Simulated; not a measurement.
The relaxed structure here is a generated cell of NbAs: the first start was made by placing the elements on the sites of a structure type, and the end was not matched to a known phase here, so it may be hypothetical.

The end point of a relaxation of NbAs. Computed with PBEsol (plane waves to 420 eV, PAW, scalar-relativistic).

```xyz
8
Lattice="5.0819 0.0000 0.0000 0.0000 5.0819 0.0000 0.0000 0.0000 5.0819" Properties=species:S:1:pos:R:3 pbc="T T T"
Nb     0.7082     0.7082     0.7082
Nb     3.2492     1.8327     4.3736
Nb     4.3736     3.2492     1.8327
Nb     1.8327     4.3736     3.2492
As     4.2919     4.2919     4.2919
As     1.7510     3.3309     0.7900
As     0.7900     1.7510     3.3309
As     3.3309     0.7900     1.7510
```

Problem. Determine the symmetry and give the standard cell with its independent sites.

Solution. Space group P2₁3 (No. 198); a = b = c = 5.0819 Å, α = β = γ = 90.00°

```
atom  site  symmetry       x       y       z
----  ----  --------  ------  ------  ------
Nb      4a       .3.  0.1394  0.1394  0.1394
As      4a       .3.  0.8445  0.8445  0.8445
```

This is the AFLOW prototype AB_cP8_198_a_a (B20, as in FeSi).

Problem. Give the shortest distances between elements (the closest pairs, up to four, under 3.6 Å).

Solution. As–Nb 2.59 Å; Nb–Nb 3.12 Å; As–As 3.14 Å.

```json
{
 "volume_per_atom": "16.41 Å³",
 "band_gap": "zero (metallic)",
 "Density of states at the Fermi level": "about 0.68 states/eV/atom (0.05 eV Fermi–Dirac broadening, 9×9×9 k-mesh)"
}
```

No spin polarisation in the result.

The run could not lose the symmetry of its start; a randomly shaken copy of 8 atoms returns to this structure.
